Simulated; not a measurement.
Si:
```xyz
4
Lattice="3.8252 0.0000 0.0000 -1.9126 3.3127 0.0000 0.0000 0.0000 6.3235" Properties=species:S:1:pos:R:3 pbc="T T T"
Si     0.0000     2.2085     0.3983
Si     1.9126     1.1042     5.9253
Si     1.9126     1.1042     3.5600
Si     0.0000     2.2085     2.7635
```

Relaxed with PBEsol.

List the phonon frequencies at the special points (DFPT on a 3×3×2 q-mesh, Fourier-interpolated; plane-wave PAW PBEsol).

In cm⁻¹.

```
q                                      frequencies
-  -----------------------------------------------
Γ          0 0 0 94 94 369 411 489 489 503 503 504
M   91 119 161 185 304 344 398 416 456 457 477 485
K  184 184 187 204 301 301 377 377 461 464 464 486
A      85 85 85 85 232 232 476 476 493 493 493 493
L  116 116 129 129 362 362 409 409 461 461 467 467
H  128 128 202 202 355 355 378 378 459 459 467 467
```

Space group P6_3/mmc. The first step of the workflow began from a Materials Project structure, measured or hypothetical; the Crystallography Open Database copy checked does not list it. It is not the phase usual at ambient conditions (space group No. 227). The cell was relaxed with PBEsol under the symmetry of its start; phonons on a q-mesh show no instability.

Potentials: the earlier of the program's two PAW sets. The files were generated under PBE; for other functionals the program regenerates the frozen cores, and for LDA and PBEsol the local potential too.
